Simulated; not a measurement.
SiGe in space group Pmma (No. 51; Si on 2e, Si on 2f, Ge on 2e, Ge on 2f) at seven volumes, plane-wave PAW r²SCAN, shape and atoms relaxed at each. One row is withheld.

| V (Å³/atom) | P (GPa) | gap on the k-mesh (eV) |
|---|---|---|
| 19.468 | 9.81 | 0.39 |
| 20.110 | 6.00 | 0.45 |
| 20.752 | 2.76 | 0.51 |
| 21.393 | 0.00 | 0.56 |
| 22.035 | ? | ? |
| 22.677 | -4.31 | 0.65 |
| 23.319 | -5.98 | 0.69 |

**Question.** Fit the shown pressures and predict the withheld one.

**Answer.** P = (3/2)B₀(x^(7/2) − x^(5/2))[1 + (3/4)(B′ − 4)(x − 1)] with x = (V₀/V)^(2/3). Least squares on the six rows gives V₀ = 21.396 Å³/atom, B₀ = 84.2 GPa, B′ = 4.45. At V = 22.035, x = 0.9806 and P = -2.32 GPa. The run itself gave -2.33 GPa.

**Question.** Do the same for the gap.

**Answer.** A parabola in y = ln(V/V₀) gives E_g = 0.56 + (1.6)y + (-2)y² eV; at y = 0.0294 that is 0.61 eV. The run gave 0.61 eV.

The start of the workflow was typed in or built on a structure type; neither database checked (COD, Materials Project) lists it. Whether it is the stable phase at ambient conditions was not checked. The r²SCAN relaxation kept the symmetry of its start; whether a distortion lowers the energy is not shown. Spin–orbit coupling is left out wherever it is not named.

Potentials: the later of the program's two PAW sets.
